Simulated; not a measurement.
InPd (CsCl type), relaxed and computed with several functionals (plane waves, PAW).

```tsv
functional	a (Å)	ΔH_f (eV/atom)	B₀ by P(V) fit (GPa)	K_Hill (GPa)	G_Hill (GPa)	highest Γ mode, no LO–TO term (cm⁻¹)	Θ_D (K)
PBE	3.305	-0.49	110	111	28.1	131	213
r²SCAN	?	?	?	?	?	?	?
LDA	3.215	-0.54	150	151	34.8	150	234
PBEsol	3.247	-0.53	135	136	34.2	145	233
```

Question: Complete the blanks.

Answer: 
- r²SCAN, a (Å): 3.267
- r²SCAN, ΔH_f (eV/atom): -0.57
- r²SCAN, B₀ by P(V) fit (GPa): 132
- r²SCAN, K_Hill (GPa): 132
- r²SCAN, G_Hill (GPa): 34.9
- r²SCAN, highest Γ mode, no LO–TO term (cm⁻¹): 139
- r²SCAN, Θ_D (K): 236

All cells were relaxed under the symmetry of their starts (and spin orders); stability against distortions was not tested throughout. Rows with no word on spin ran without spin polarisation. Spin–orbit coupling is left out wherever it is not named.

Potentials: the later of the program's two PAW sets.

The program is a plane-wave DFT code.

Formation energies count from the lowest solids of the elements computed at the same level, not from gases.
